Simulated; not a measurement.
BaTiO3:
```
CELL_PARAMETERS angstrom
      3.97290     0.00000     0.00000
      0.00000     3.97290     0.00000
      0.00000     0.00000     4.11206
ATOMIC_POSITIONS crystal
  Ba 0.50000 0.50000 0.58499
  Ti 0.00000 0.00000 0.10305
  O  0.00000 0.50000 0.06294
  O  0.50000 0.00000 0.06294
  O  0.00000 0.00000 0.54607
```

Relaxed with r²SCAN.

Question: Give charges and volumes of the independent atoms from Bader basins, r²SCAN in a plane-wave PAW code.

Answer: 

```
atom  Bader charge (e)  Bader volume (Å³)
----  ----------------  -----------------
Ba1              +1.58               20.5
Ti2              +2.29                7.1
O3               -1.30               12.5
O5               -1.26               12.4
```

Space group P4mm. The r²SCAN relaxation kept the symmetry of its start. At this level the phase is dynamically unstable (imaginary phonons). The run is not spin-polarised. Scalar-relativistic: spin–orbit coupling is off unless named, which matters more the heavier the elements.

Potentials: the earlier of the program's two PAW sets. The files were generated under PBE; for other functionals the program regenerates the frozen cores, and for LDA and PBEsol the local potential too.
